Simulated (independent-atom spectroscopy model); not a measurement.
**X-ray reflectivity of Fe / La / Si**

Calculated: specular X-ray reflectivity by Parratt recursion with Névot-Croce roughness and Henke factors; no beam divergence or background; θ is the grazing angle of incidence, not 2θ. Photon energy 8047.8 eV; layers from the top.

| layer | density (g/cm³) | thickness (nm) | roughness of its top (nm) |
| --- | --- | --- | --- |
| Fe | 7.45 | 51.8 | 0.88 |
| La | 6.12 | 10.7 | 0.91 |
| Si | 2.33 | substrate | 0.29 |

```
θ (°)  log₁₀ R
 0.07    -0.02
 0.09    -0.03
 0.11    -0.04
 0.13    -0.04
 0.15    -0.05
 0.17    -0.06
 0.19    -0.07
 0.21    -0.08
 0.23    -0.09
 0.25    -0.10
 0.27    -0.12
 0.29    -0.14
 0.31    -0.17
 0.33    -0.21
 0.35    -0.28
 0.37    -0.41
 0.39    -0.62
 0.41    -0.84
 0.43    -1.00
 0.45    -1.19
 0.47    -1.30
 0.49    -1.41
 0.51    -1.64
 0.53    -1.59
 0.55    -1.79
 0.57    -1.96
 0.59    -1.86
 0.61    -2.09
 0.63    -2.22
 0.65    -2.14
 0.67    -2.33
 0.69    -2.42
 0.71    -2.43
 0.73    -2.60
 0.75    -2.57
 0.77    -2.63
 0.79    -2.95
 0.81    -2.77
 0.83    -2.72
 0.85    -3.18
```

The reflectivity stays below one half from 0.37° on. Away from its ends the grid shows 5 minima deeper than 0.02 in log₁₀ R, and log₁₀ R is -3.2 at 0.85°. Above the critical angle this step would barely resolve the fastest fringes.
